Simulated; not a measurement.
The relaxed structure here is a generated cell of V3Si: the first start was made by placing the elements on the sites of a structure type, and the end was not matched to a known phase here, so it may be hypothetical. Known forms of V3Si include space group No. 223.

A relaxed structure of V3Si. Space group Cmcm (No. 63). The numbers are results of PBE (plane waves to 420 eV, PAW, scalar-relativistic), not measurements.

```cif
data_Si4V12
_chemical_formula_sum 'V12 Si4'
_space_group_name_H-M_alt 'Cmcm'
_space_group_IT_number 63
_space_group_name_Hall '-C 2c 2'
_cell_length_a 5.60013
_cell_length_b 8.74016
_cell_length_c 4.27565
_cell_angle_alpha 90.000
_cell_angle_beta 90.000
_cell_angle_gamma 90.000
loop_
_atom_site_label
_atom_site_type_symbol
_atom_site_symmetry_multiplicity
_atom_site_Wyckoff_symbol
_atom_site_fract_x
_atom_site_fract_y
_atom_site_fract_z
_atom_site_occupancy
V1 V 8 g 0.24234 0.39465 0.25000 1
V2 V 4 c 0.00000 0.13314 0.25000 1
Si1 Si 4 c 0.00000 0.65684 0.25000 1
```
(The calculation used a cell of 8 atoms; values per cell refer to that cell.)

- Volume per atom: 13.08 Å³
- Band gap: no gap (metallic)
- Density of states at the Fermi level: about 0.80 states/eV/atom (0.05 eV Fermi–Dirac broadening, 10×10×11 k-mesh)
- Shortest distances: Si–V 2.53 Å; V–V 2.54 Å; Si–Si 3.48 Å
- k-mesh: 10×10×11

Band energies at high-symmetry points (eV from the Fermi level; labels of this space group; no spin-orbit coupling), from −5 eV up to 1.2 eV:

| point | energies |
|---|---|
| Γ | -3.99 -3.96 -3.87 -3.42 -3.35 -3.00 -2.75 -2.44 -2.42 -2.26 -1.90 -1.53 -1.19 -1.15 -0.87 -0.76 0.06 0.40 0.51 1.07 1.14 |
| Y | -3.69 -3.51 -3.34 -3.24 -2.64 -1.98 -1.90 -1.54 -1.39 -1.05 -0.96 -0.75 -0.23 -0.20 0.06 0.52 0.54 0.55 0.68 1.04 1.16 |
| C0 | -4.38 -3.95 -3.65 -3.23 -3.21 -2.41 -2.14 -1.58 -1.48 -1.35 -1.24 -1.01 -0.89 -0.58 -0.47 -0.04 0.31 0.46 0.54 0.58 |
| Σ0 | -4.38 -3.95 -3.65 -3.23 -3.21 -2.41 -2.14 -1.58 -1.48 -1.35 -1.24 -1.01 -0.89 -0.58 -0.47 -0.04 0.31 0.46 0.54 0.58 |
| Z | -4.68 -4.68 -3.24 -3.24 -3.06 -3.06 -2.35 -2.35 -1.74 -1.74 -1.37 -1.37 -1.31 -1.31 -1.21 -1.21 -0.09 -0.09 0.53 0.53 1.21 1.21 |
| A0 | -4.18 -4.18 -2.74 -2.74 -2.50 -2.50 -1.50 -1.50 -1.17 -1.17 -1.06 -1.06 -0.61 -0.61 -0.25 -0.25 0.21 0.21 0.87 0.87 |
| E0 | -4.18 -4.18 -2.74 -2.74 -2.50 -2.50 -1.50 -1.50 -1.17 -1.17 -1.06 -1.06 -0.61 -0.61 -0.25 -0.25 0.21 0.21 0.87 0.87 |
| T | -3.66 -3.66 -3.07 -3.07 -2.66 -2.66 -1.49 -1.49 -1.21 -1.21 -0.87 -0.87 -0.67 -0.67 -0.27 -0.27 0.55 0.55 0.59 0.59 |

No spin polarisation in the result.

It was reached from a disturbed copy of a P6₃22 (No. 182) cell (AFLOW prototype AB3_hP8_182_c_g (as in Fe3C)), against which it lies -0.69 eV/atom.
